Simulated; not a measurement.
KNbO3 (cubic perovskite)

```cif
data_KNbO3
_chemical_formula_sum 'K1 Nb1 O3'
_space_group_name_H-M_alt 'Pm-3m'
_space_group_IT_number 221
_space_group_name_Hall '-P 4 2 3'
_cell_length_a 3.99630
_cell_length_b 3.99630
_cell_length_c 3.99630
_cell_angle_alpha 90.000
_cell_angle_beta 90.000
_cell_angle_gamma 90.000
loop_
_atom_site_label
_atom_site_type_symbol
_atom_site_symmetry_multiplicity
_atom_site_Wyckoff_symbol
_atom_site_fract_x
_atom_site_fract_y
_atom_site_fract_z
_atom_site_occupancy
K1 K 1 a 0.00000 0.00000 0.00000 1
Nb1 Nb 1 b 0.50000 0.50000 0.50000 1
O1 O 3 c 0.00000 0.50000 0.50000 1
```

Two coordinates are scanned: the volume, and the ratio of the stretch along z (the conventional c axis) to the stretch across it. Atoms keep their fractional coordinates.

Level of theory: r2SCAN (plane waves to 500 eV, PAW, scalar-relativistic). k mesh 8×8×8 (Γ-centred), Fermi-Dirac smearing 0.05 eV. E stands for the smeared free energy. KNbO3 is run without spin polarisation. KNbO3 was relaxed with its symmetry unable to fall. The PAW data are the program's earlier set. This is a high-temperature form of KNbO3. ΔE is measured from the relaxed starting cell.

```csv
ΔE (kJ/mol of atoms),V/V₀ = 0.960,V/V₀ = 0.973,V/V₀ = 0.987,V/V₀ = 1.000,V/V₀ = 1.013,V/V₀ = 1.027,V/V₀ = 1.040
(c/a)/(c/a)₀ = 0.960,3.01,2.21,1.72,1.52,1.59,(withheld),2.47
(c/a)/(c/a)₀ = 0.973,2.04,1.27,0.82,0.66,0.76,(withheld),1.70
(c/a)/(c/a)₀ = 0.987,1.47,0.74,0.30,0.16,0.28,0.66,(withheld)
(c/a)/(c/a)₀ = 1.000,1.29,0.56,0.14,0.00,0.13,0.51,(withheld)
(c/a)/(c/a)₀ = 1.013,1.47,0.73,0.30,0.15,0.28,0.65,(withheld)
(c/a)/(c/a)₀ = 1.027,(withheld),1.21,0.76,0.60,0.70,1.06,1.64
(c/a)/(c/a)₀ = 1.040,2.78,(withheld),1.50,1.31,1.38,1.71,2.27
```

Task: What belongs in the gaps?

Result: 
- (c/a)/(c/a)₀ = 0.960, V/V₀ = 1.027: 1.91
- (c/a)/(c/a)₀ = 0.973, V/V₀ = 1.027: 1.12
- (c/a)/(c/a)₀ = 0.987, V/V₀ = 1.040: 1.26
- (c/a)/(c/a)₀ = 1.000, V/V₀ = 1.040: 1.12
- (c/a)/(c/a)₀ = 1.013, V/V₀ = 1.040: 1.25
- (c/a)/(c/a)₀ = 1.027, V/V₀ = 0.960: 1.97
- (c/a)/(c/a)₀ = 1.040, V/V₀ = 0.973: 1.98

(Under strain, the slope of the energy per volume gives the stress and its curvature an elastic modulus.)
